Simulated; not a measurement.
**The floor of thermal conductivity in disordered solids**

Screening note. When phonons scatter at every half wavelength, the thermal conductivity falls to a floor that sound speeds and atom density alone fix.

MgO serves as the reference. High-temperature limit of the Cahill–Pohl model. A layer 5 nm thick carries 1 GW/m².

**Data**

Levels of theory: v_l, v_t, Young's modulus: PBE, elastic tensor, Hill average; volume per atom: PBE, relaxed cell; gap: PBE.

Model: κ_min = k_B n^(2/3)(v_l + 2v_t)/2.48 = 0.5567 (v_l + 2v_t)/V^(2/3); drop = flux × thickness/κ_min; relative value = κ_min/κ_min,ref.

| crystal | v_l (km/s) | v_t (km/s) | V (Å³/atom) | Young's modulus (GPa) | E_g (eV) | κ_min (W/(m·K)) | temperature drop (K) | κ_min (relative) |
|---|---|---|---|---|---|---|---|---|
| diamond | 17.91 | 12.16 | 5.69 | 1110 | 4.13 | 7.376 | 0.68 | 2.86 |
| sapphire (α-Al2O3) | 10.48 | 6.14 | 8.76 | 361 | 5.85 | 2.982 | 1.7 | 1.16 |
| AlN (zinc blende) | 10.51 | 6.13 | 10.67 | 298 | 3.31 | 2.615 | 1.9 | 1.01 |
| MgO (rock salt), reference | 9.36 | 5.80 | 9.62 | 278 | 4.46 | 2.580 | 1.9 | 1.00 |
| 4H-SiC | 12.05 | 7.64 | 10.50 | 431 | 2.22 | 3.173 | 1.6 | 1.23 |

Runs started from generated or typed cells of the structure named: diamond; AlN; MgO. Of the phases: diamond is metastable against graphite at zero pressure. Over 15 meV/atom above the lowest phase of their formula at hand: AlN (24 meV/atom, r²SCAN). Spin–orbit coupling is left out unless named.

**Worked example**

Worked for AlN:

1. κ_min = 0.5567 × (10.51 + 2 × 6.13)/10.67^(2/3) = 2.615 W/(m·K)
2. temperature drop: 1 GW/m² × 5 nm/2.615 = 1.9 K
3. relative κ_min: 2.615/2.580 = 1.01

The steps for MgO:

κ_min = 0.5567 × (9.36 + 2 × 5.80)/9.62^(2/3) = 2.580 W/(m·K); temperature drop: 1 GW/m² × 5 nm/2.580 = 1.9 K.

**Result**

Ranking by relative κ_min, lowest first: MgO (1.00 ± 0.044) ≈ AlN (1.01 ± 0.045), sapphire (1.16 ± 0.051) ≈ 4H-SiC (1.23 ± 0.055), diamond (2.86 ± 0.13). The ± follows from allowances picked for this note (v_l 5 %, v_t 5 %, volume per atom 4 %), carried to first order and added in quadrature, each row's own inputs moving alone; ≈ joins neighbours closer than their two ± added in quadrature. At the edge of that rule, so that a last digit could turn the call: 4H-SiC and sapphire. None of the 4 candidates has a κ_min clearly below the reference's; sapphire, 4H-SiC and diamond lie clearly above it, and so have the smaller temperature drops.

**Caveats**

κ_min estimates the floor for disordered forms near or above the Debye temperature; it is no prediction for the crystal, which as a rule conducts more, and far more where bonds are stiff. Only crystals with gaps over 1.2 eV at this level were drawn, so that electrons carry little heat when undoped. Where several phases of a formula are at hand, those over 0.1 eV/atom above the lowest were not drawn (by r²SCAN where it compared them, else by the largest value; a layered or molecular lowest phase counts only with a dispersion term); other phases could lie lower still. Crystals of Pb, Bi, Tl or Hg, those whose gap spin–orbit coupling moves by over 0.3 eV, and those of Te, I or Sb with no such test at hand were not drawn. The rows are a sample and no shortlist: familiar crystals first, some related and some not, whatever their agreement with measurement; tables with many equal figures were not kept. Limits of the draw: no hydrogen; for moduli and speeds, an anisotropy index under 2.5, no layered crystals; no unfamiliar magnets, and cubic perovskites only if shown or known to be stable. As a rule kept out of such tables: 4f compounds, open-shell compounds run without a Hubbard term, cells found unstable in the tests at hand, cells close to a higher symmetry, and runs set to a pressure or over 12 % in volume from the crystal's fullest run.
